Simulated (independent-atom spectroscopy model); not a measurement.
# Simulated characterisation of BeBr₂

Density 3.492 g/cm³ (from a cell in the Crystallography Open Database); formula mass 169 g/mol; mass fractions Be 5.3 %, Br 94.7 %.

**Electron mean free paths.** Computed with TPP-2M (inelastic) and free-atom Dirac partial waves (elastic, transport); the effective attenuation length for overlayers is L = λ(1 − 0.738 ω) with albedo ω = λ/(λ + λ_tr). The TPP-2M gap parameter is set to 0, which shortens the paths if the solid is an insulator. Both formulas are extrapolated above 2 keV.

TPP-2M valence count per formula unit: 16; free-electron plasmon energy 16.6 eV.

| energy (eV) | inelastic λ (nm) | elastic (nm) | transport (nm) | albedo | attenuation length (nm) |
| --- | --- | --- | --- | --- | --- |
| 200 | 0.736 | 0.803 | 2.31 | 0.242 | 0.605 |
| 440 | 1.23 | 1.20 | 4.11 | 0.230 | 1.02 |
| 459 | 1.27 | 1.23 | 4.26 | 0.229 | 1.05 |
| 500 | 1.35 | 1.28 | 4.59 | 0.227 | 1.12 |
| 700 | 1.72 | 1.55 | 6.56 | 0.208 | 1.46 |
| 1200 | 2.61 | 2.11 | 12.6 | 0.171 | 2.28 |
| 3000 | 5.44 | 3.67 | 44.3 | 0.109 | 5.00 |
| 5000 | 8.32 | 5.09 | 94.6 | 0.081 | 7.82 |

**X-ray fluorescence.** Simulated primary fluorescence of a thick homogeneous sample (Sherman equation, xraylib cascade cross sections); no secondary enhancement or detector response. Only a fixed set of main lines is modelled (Kα, Kβ; from Sc Lℓ, Lη, Lα, Lβ1-4,6,15, Lγ1-3; from Gd Mα and Mβ, which are rough), and Siegbahn partners within 80 eV are merged at their weighted mean. Lines under 1 keV or 0.3 % are left out.

Conditions: 22.163 keV photons, incidence 60°, take-off 40° from the surface.

```
energy (keV)  assignment  relative intensity  depth (μm)
      11.908    Br Kα1,2               100.0          32
      13.290    Br Kβ1,3                17.5          37
      13.469      Br Kβ2                 1.3          38
```

The depth is the 1/e sampling depth of each line in this geometry.

**Photon attenuation.** Computed as the mass-weighted sum of elemental attenuation coefficients from the Elam tables.

| hν (keV) | μ/ρ (cm²/g) | half-value layer (mm) | photo (%) | coherent (%) | incoherent (%) |
| --- | --- | --- | --- | --- | --- |
| 1.88 | 3746 | 0.000530 | 99.9 | 0.1 | 0.0 |
| 2.93 | 1237 | 0.00160 | 99.7 | 0.3 | 0.0 |
| 8.048 | 84.12 | 0.0236 | 97.3 | 2.6 | 0.1 |
| 15 | 105.9 | 0.0187 | 98.9 | 1.0 | 0.1 |
| 20 | 49.86 | 0.0398 | 98.3 | 1.5 | 0.2 |
| 112 | 0.5058 | 3.92 | 67.8 | 8.9 | 23.3 |
| 140.5 | 0.3167 | 6.27 | 54.8 | 9.4 | 35.8 |
| 200 | 0.1798 | 11.0 | 33.6 | 8.5 | 57.8 |
| 511 | 0.08194 | 24.2 | 5.3 | 3.1 | 91.6 |
| 661.7 | 0.07111 | 27.9 | 3.2 | 2.1 | 94.7 |

**Photoelectron survey.** Simulated without chemical shifts from Dirac-Slater cross sections, dipole angular factors and TPP-2M paths; analyser transmission is flat. The TPP-2M gap parameter is set to 0, which shortens the paths if the solid is an insulator. At this photon energy non-dipole terms are ignored and TPP-2M is extrapolated. Listed are full shells bound by more than 14 eV, with kinetic energy above 150 eV and area above 1 % of the strongest (a doublet is listed only if both partners pass the cuts on binding and kinetic energy, and then whole if its stronger partner passes 1 %); Auger lines and the 2s levels of N, O and F are left out, and shallow levels are bands in real solids.

Conditions: photon energy 9251.7 eV, 45° between source and analyser.

```csv
binding energy (eV),assignment,relative intensity
27.0,Br 4s,2.2
69.0,Br 3d5/2,1.1
70.0,Br 3d3/2,0.79
182.0,Br 3p3/2,14.1
189.0,Br 3p1/2,7.9
257.0,Br 3s,18.7
1550.0,Br 2p3/2,85.9
1596.0,Br 2p1/2,47.8
1782.0,Br 2s,100.0
```
